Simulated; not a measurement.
# LiCa2CuN2 (space group P4_2/mnm): map over two phonon modes

LiCa2CuN2 (space group P4_2/mnm)

```xyz
12
Lattice="5.1707 0.0000 0.0000 0.0000 5.1707 0.0000 0.0000 0.0000 6.4442" Properties=species:S:1:pos:R:3 pbc="T T T"
Li     2.5853     2.5853     3.2221
Li     0.0000     0.0000     0.0000
Ca     0.0000     2.5853     1.6110
Ca     0.0000     2.5853     4.8331
Ca     2.5853     0.0000     1.6110
Ca     2.5853     0.0000     4.8331
Cu     2.5853     2.5853     0.0000
Cu     0.0000     0.0000     3.2221
N      1.2827     3.8880     3.2221
N      3.8880     1.2827     3.2221
N      3.8681     3.8681     0.0000
N      1.3026     1.3026     0.0000
```

The atoms move by Q₁u₁ + Q₂u₂, where u₁ and u₂ are phonon patterns at Γ with harmonic wavenumbers 272 cm⁻¹ and 380 cm⁻¹; the cell is fixed.

```tsv
atom	u₁	u₂
Li1	(0.000, 0.000, 0.000)	(0.748, 0.663, 0.000)
Li2	(0.000, 0.000, 0.000)	(0.748, -0.663, 0.000)
Ca3	(0.000, 0.000, -1.000)	(0.048, 0.109, 0.000)
Ca4	(0.000, 0.000, 1.000)	(0.048, 0.109, 0.000)
Ca5	(0.000, 0.000, 1.000)	(0.048, -0.109, 0.000)
Ca6	(0.000, 0.000, -1.000)	(0.048, -0.109, 0.000)
Cu7	(0.000, 0.000, 0.000)	(0.022, -0.070, 0.000)
Cu8	(0.000, 0.000, 0.000)	(0.022, 0.070, 0.000)
N9	(-0.624, -0.624, 0.000)	(-0.374, -0.415, 0.000)
N10	(0.624, 0.624, 0.000)	(-0.374, -0.415, 0.000)
N11	(-0.624, 0.624, 0.000)	(-0.374, 0.415, 0.000)
N12	(0.624, -0.624, 0.000)	(-0.374, 0.415, 0.000)
```

The numbers are results of LDA (plane waves to 420 eV, PAW, scalar-relativistic), not measurements. k mesh 4×4×4 (Γ-centred), Fermi-Dirac smearing 0.05 eV. Energies are smeared free energies. LiCa2CuN2 is run without spin polarisation. LiCa2CuN2 was relaxed with its symmetry unable to fall. This structure of LiCa2CuN2 comes from the Materials Project and wasn't matched to a measured cell, so whether it has been observed is unchecked. The zero of ΔE is the undisplaced structure. Axes are in Å.

ΔE (eV/cell), with Q₁ across and Q₂ down:

```
Q₂ \ Q₁  -0.162  -0.108  -0.054  0.000  0.054  0.108  0.162
-------  ------  ------  ------  -----  -----  -----  -----
-0.252    1.296   0.897   0.659  0.582  0.666  0.910  1.316
-0.168    0.982   0.578   0.337  0.258  0.340  0.585  0.992
-0.084    0.794   0.388   0.145  0.064  0.146  0.389  0.797
0.000     0.732   0.324   0.081  0.000  0.081  0.324  0.732
0.084     0.794   0.388   0.145  0.064  0.146  0.389  0.797
0.168     0.982   0.578   0.337  0.258  0.340  0.585  0.992
0.252     1.296   0.897   0.659  0.582  0.666  0.910  1.316
```

largest force (eV/Å), with Q₁ across and Q₂ down:

```csv
Q₂ \ Q₁,-0.162,-0.108,-0.054,0.000,0.054,0.108,0.162
-0.252,1.94,1.40,1.16,1.14,1.31,1.47,1.86
-0.168,1.84,1.28,0.84,0.74,0.91,1.24,1.81
-0.084,1.79,1.20,0.63,0.36,0.62,1.19,1.78
0.000,1.77,1.18,0.59,0.00,0.59,1.18,1.77
0.084,1.79,1.20,0.63,0.36,0.62,1.19,1.78
0.168,1.84,1.28,0.84,0.74,0.91,1.24,1.81
0.252,1.94,1.40,1.16,1.14,1.31,1.47,1.86
```

Summary:

- Lowest place on the grid = Q₁ = 0.000 Å, Q₂ = 0.000 Å (0 meV/cell)
- Highest place on the grid, met at several equal points = Q₁ = 0.162 Å, Q₂ = -0.252 Å; Q₁ = 0.162 Å, Q₂ = 0.252 Å (1316 meV/cell)

(A displaced cell: forces are minus the slopes of the energy, force constants its curvatures, and phonons follow from these.)
